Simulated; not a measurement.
## Notes on ZnAgF3

```
CELL_PARAMETERS angstrom
3.92343 0.00000 0.00000
0.00000 3.92343 0.00000
0.00000 0.00000 3.92343
ATOMIC_POSITIONS crystal
Zn 0.50000 0.50000 0.50000
Ag 0.00000 0.00000 0.00000
F 0.50000 0.50000 0.00000
F 0.00000 0.50000 0.50000
F 0.50000 0.00000 0.50000
```

Method: r2SCAN, spin-orbit coupling; PAW, plane waves to 500 eV, 7×7×7 Γ-centred mesh, methfessel-paxton occupations (width 0.0116 eV), atoms fixed.

The state carries no moments; the state need not be the lowest.

**Question.** Is the cell too large or too small?

**Answer.** The pressure is 5.1 GPa (compression positive), so with the atoms held at these fractions the cell would first expand.

**Question.** What is the band gap?

**Answer.** The gap is 1.91 eV, indirect (the least direct gap found is 2.77 eV).

**Question.** Is it stable against the elements?

**Answer.** -1.98 eV an atom against the elements' usual phases (free molecules for gases, crystals otherwise, with no correction for O₂ or N₂), so it is bound against them; other compounds may still compete. Relaxing would lower it.

**Question.** How is the charge shared?

**Answer.** Bader charges in e: Zn +1.53, Ag +0.82, F -0.78. In the mean Zn gives up most and F takes most.

**Question.** Are the atoms at rest?

**Answer.** The forces vanish by the symmetry of the sites.

Origin: a database entry at a rescaled volume.

Timing: the run behind this (5 atoms in its input) needed 57 s (wall time) on 2 threads (processor not recorded). Launch command: `dft run input.yaml --threads 2 --pin off --max-ram 5120MiB --backend cpu --events-out ev --progress --plain --runs-dir out`. The program was a development build.
